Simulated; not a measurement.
# Data sheet: AgI (DFT)

AgI:
```yaml
crystal:
  lattice:
    - [0.00000, 2.99262, 2.99262]
    - [2.99262, 0.00000, 2.99262]
    - [2.99262, 2.99262, 0.00000]
  atoms:
    - { symbol: Ag, position: [0.00000, 0.00000, 0.00000] }
    - { symbol: I, position: [0.50000, 0.50000, 0.50000] }
```

Space group Fm-3m (No. 225), rock salt; conventional cell a = 5.9852 Å, b = 5.9852 Å, c = 5.9852 Å, α = 90.00°, β = 90.00°, γ = 90.00°.

Method: the unnamed program at the PBEsol level (PAW). Geometry: relaxed at this level of theory. Other levels are named where they apply.

Cell and energy:

```yaml
volume_per_atom: 26.80 Å³
density: 7.27 g/cm³
Formation energy from the elements (no fitted shifts): -0.14 eV/atom
```

Electronic structure:

```yaml
band_gap: 0.38 eV (indirect)
valence_band_maximum: at L
conduction_band_minimum: at X (3 equivalent valleys)
smallest_direct_gap_on_the_standard_path: 2.48 eV
electron_effective_mass: 0.21, 0.21, 0.44 mₑ (principal values)
Electron effective mass with spin–orbit coupling: 0.21, 0.21, 0.45 mₑ (principal values)
Hole effective mass with spin–orbit coupling: 0.24, 0.24, 0.92 mₑ (principal values)
HSE06 gap on the PBEsol cell: 1.60 eV
Gap with spin–orbit coupling: 0.14 eV
```

Mechanics:

```yaml
Bulk modulus (Birch–Murnaghan fit): 47.0 GPa
Pressure derivative B′: 5.4
Elastic constants (relaxed ions, GPa): C11 = 74.1, C12 = 33.5, C44 = 10.9
mechanical_stability: stable (all eigenvalues of C positive)
hill_bulk_and_shear_moduli: 47.0 and 14.0 GPa
Young's modulus: 38.2 GPa
Poisson's ratio: 0.36
debye_temperature_from_the_elastic_constants: 156 K
```

Dielectric response:

```yaml
Electronic dielectric constant ε∞ (DFPT): 8.28
Born charges (a third of the trace): Ag +1.65, I -1.65 e
```

This is a known high-pressure phase of the composition, computed here at zero pressure and temperature. Symmetry was held in the PBEsol relaxation; whether a distortion lowers the energy is not shown. The run is not spin-polarised. The references are the lowest solids computed at this level, not always the standard phases. Spin–orbit coupling is left out wherever it is not named.

Potentials: the later of the program's two PAW sets.
